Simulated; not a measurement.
MgO:
Space group R-3m, hexagonal axes (No. 166); a = b = 2.9606 Å, c = 59.2405 Å, α = β = 90.00°, γ = 120.00°

```csv
atom,site,symmetry,x,y,z
Mg,6c,3m,0.0000,0.0000,0.3756
Mg,6c,3m,0.0000,0.0000,0.2077
Mg,6c,3m,0.0000,0.0000,0.0846
Mg,3b,-3m,0.0000,0.0000,0.5000
Mg,3a,-3m,0.0000,0.0000,0.0000
O,6c,3m,0.0000,0.0000,0.1462
O,6c,3m,0.0000,0.0000,0.4385
O,6c,3m,0.0000,0.0000,0.3129
O,6c,3m,0.0000,0.0000,0.2692
```
(The calculation used a cell of 16 atoms; values per cell refer to that cell.)

Relaxed at zero pressure with r²SCAN (plane waves, PAW).

Task: The volume is raised by 3 % and shape and atoms relax at that volume. What pressure results, and how do the axes share the change?

Result: -4.5 GPa; a 1.0 %, b 1.0 %, c 0.9 %; the energy rises by 4 meV/atom.

Task: The gap sampled on the k-mesh is 4.99 eV before. And after?

Result: 4.73 eV.

Task: Give the new structure.

Result: 
Space group R-3m, hexagonal axes (No. 166); a = b = 2.9906 Å, c = 59.8009 Å, α = β = 90.00°, γ = 120.00°

```tsv
atom	site	symmetry	x	y	z
Mg	6c	3m	0.0000	0.0000	0.3756
Mg	6c	3m	0.0000	0.0000	0.2077
Mg	6c	3m	0.0000	0.0000	0.0846
Mg	3b	-3m	0.0000	0.0000	0.5000
Mg	3a	-3m	0.0000	0.0000	0.0000
O	6c	3m	0.0000	0.0000	0.1462
O	6c	3m	0.0000	0.0000	0.4385
O	6c	3m	0.0000	0.0000	0.3129
O	6c	3m	0.0000	0.0000	0.2692
```

The phase is kept; no other phase was compared at this pressure.

The workflow started from a Materials Project entry (that database holds measured and hypothetical structures alike); the Crystallography Open Database copy checked does not list it. It is not the phase usual at ambient conditions (space group No. 225). The cell was relaxed with r²SCAN under the symmetry of its start; whether a distortion lowers the energy is not shown.

Potentials: the later of the program's two PAW sets.
